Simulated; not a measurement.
CdTe:
```yaml
crystal:
  lattice:
    - [0.00000, 2.99881, 2.99881]
    - [2.99881, 0.00000, 2.99881]
    - [2.99881, 2.99881, 0.00000]
  atoms:
    - { symbol: Cd, position: [0.00000, 0.00000, 0.00000] }
    - { symbol: Te, position: [0.50000, 0.50000, 0.50000] }
```

Relaxed with PBEsol. Special points in fractions of this cell's reciprocal vectors: Γ (0.000, 0.000, 0.000); X (0.500, 0.000, 0.500); U (0.625, 0.250, 0.625); K (0.375, 0.375, 0.750); L (0.500, 0.500, 0.500); W (0.500, 0.250, 0.750).

List the band energies nearest the Fermi level at these points for PBEsol in a plane-wave PAW code.

In eV from the Fermi level; about four levels below and three above (degenerate sets whole), none deeper than 8.9 eV; points with the same levels are listed once.

```
k                                below                above
-  -----------------------------------  -------------------
Γ  -8.27 -8.27 -8.27 -0.49 -0.49 -0.49  0.54 7.19 7.19 7.19
X              -4.41 -2.23 -2.23 -1.32       4.14 9.46 9.46
U              -7.64 -4.07 -3.88 -1.56       0.72 5.51 7.14
L              -8.39 -8.17 -8.17 -5.43       0.03 0.03 2.64
W              -7.56 -3.58 -3.45 -3.45  2.53 4.78 6.68 6.68
```

Space group Fm-3m (rock salt). This is a known high-pressure phase of the composition, computed here at zero pressure and temperature. Symmetry was held in the PBEsol relaxation; its stability against distortions is not shown here. Scalar-relativistic: spin–orbit coupling is off unless named, which matters more the heavier the elements.

Potentials: the earlier of the program's two PAW sets. The files were generated under PBE; for other functionals the program regenerates the frozen cores, and for LDA and PBEsol the local potential too.
